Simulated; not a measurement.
# How far is this Cd5HgTe6 from the hull?

Theory: DFT PBE, scalar-relativistic, plane waves, PAW. Settings: cutoff 420 eV, Γ-centred meshes spaced at most about 0.3 Å⁻¹, and about 0.25 Å⁻¹ or finer for metals (2π included), Gaussian smearing. No spin polarisation.

The zero of energy is the elements' standard structures at the same level; no fitted shifts are applied. The references include crystalline Hg.

All energies are static (0 K, no zero-point motion). Spin–orbit coupling, which can matter for Hg and Te, is left out. The reference form of Te is held partly by dispersion forces, which this level lacks.

The competitors are the elements and 8 reference phases of this chemical system (from databases or known types: Cd2Hg, Cd3Hg, CdHg, CdHg2, CdHg3, CdHgTe2, CdTe, HgTe), relaxed at the same level; other known phases may be missing.

The candidate was reached from: Cd and Hg ordered on rock salt sites.

Space group P4/mmm (No. 123). a = 4.320 Å, b = 4.320 Å, c = 18.526 Å, α = 90.00°, β = 90.00°, γ = 90.00°
```
atom  site  symmetry       x       y       z
  Cd    2g       4mm  0.0000  0.0000  0.8322
  Cd    2h       4mm  0.5000  0.5000  0.3340
  Cd    1b     4/mmm  0.0000  0.0000  0.5000
  Hg    1c     4/mmm  0.5000  0.5000  0.0000
  Te    1a     4/mmm  0.0000  0.0000  0.0000
  Te    2h       4mm  0.5000  0.5000  0.1722
  Te    2g       4mm  0.0000  0.0000  0.3353
  Te    1d     4/mmm  0.5000  0.5000  0.5000
```

Question: Into what would it decompose?

Answer: Its formation energy is -0.239 eV/atom. The lowest competing mixture at this composition is this:

```csv
phase,space group,source,share of atoms,ΔE_f (eV/atom)
CdTe,F-43m (No. 216),COD,0.8333,-0.464
HgTe,F-43m (No. 216),Materials Project,0.1667,-0.175
```

The mixture lies at -0.416 eV/atom, and the candidate lies 177 meV/atom above it. The candidate matches no cell in the subsets of the Crystallography Open Database and the Materials Project at hand. It is metastable at best. Whether it is a true minimum wasn't tested by phonons.
